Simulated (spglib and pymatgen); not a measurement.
Simulated powder pattern, Fe Kα, λ = 1.93735 Å (kinematic, ideal powder, no thermal factors, no anomalous dispersion; the 14 strongest lines at most, above 1 %, up to 2θ = 90°):

| 2θ (°) | I/Imax (%) |
|---|---|
| 48.52 | 76 |
| 56.65 | 100 |
| 84.28 | 54 |

Problem. Which structure gives this pattern?
(A) Li2S, Fm-3m (No. 225), a = b = c = 5.6703 Å, α = β = γ = 90.00°
(B) Li2Se, Fm-3m (No. 225), a = b = c = 5.9521 Å, α = β = γ = 90.00°
(C) LiF, Fm-3m (No. 225), a = b = c = 4.0834 Å, α = β = γ = 90.00°
(D) LiC, Immm (No. 71), a = 3.5915 Å, b = 4.8020 Å, c = 5.3308 Å, α = β = γ = 90.00°

Solution. C, LiF, Fm-3m (No. 225), a = b = c = 4.0834 Å, α = β = γ = 90.00°

Other candidates: Li2Se, DFT-relaxed, Materials Project mp-2286; LiC, DFT-relaxed, Materials Project mp-1378; Li2S, DFT-relaxed, Materials Project mp-1153.

Structure: Materials Project mp-1138, relaxed with DFT. (spglib and pymatgen; tolerance 0.01 Å.)
